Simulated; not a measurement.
Ta2H2NO2:
```xyz
7
Lattice="2.8946 0.0000 0.0000 -1.4473 2.5068 0.0000 0.0000 0.0000 42.0000" Properties=species:S:1:pos:R:3 pbc="T T F"
H      0.0000     1.6712    17.1426
O      0.0000     1.6712    18.1170
Ta     1.4473     0.8356    19.5676
N      0.0000     0.0000    21.0000
Ta     0.0000     1.6712    22.4324
O      1.4473     0.8356    23.8830
H      1.4473     0.8356    24.8574
```
Free-standing layer in the xy plane with vacuum along z and no interaction between images.

Relaxed with r²SCAN+D4. Special points in fractions of this cell's reciprocal vectors: Γ (0.000, 0.000, 0.000); M (0.500, 0.000, 0.000); K (0.333, 0.333, 0.000).

Question: List the band energies nearest the Fermi level at these points for plane-wave PAW r²SCAN+D4 with spin–orbit coupling.

Answer: In eV from the Fermi level; about four levels below and three above (degenerate sets whole), none deeper than 8.9 eV; … stands for higher levels left out; points with the same levels are listed once.

```csv
k,below,above
Γ,-0.17 -0.17 -0.08 -0.08,0.02 0.02 0.98 0.98
M,-4.37 -4.37 -1.70 -1.70,…
K,-6.51 -6.51 -0.32 -0.32,0.18 0.18 0.40 0.40
```

Space group P-3m1 (M2XT2 MXene (fcc sites)-type). The layer was typed in or built on a layer type; whether it exists free-standing was not checked. Symmetry was held in the r²SCAN+D4 relaxation; whether a distortion lowers the energy is not shown. The workflow began spin-polarised and lost its moments.

Potentials: the later of the program's two PAW sets.
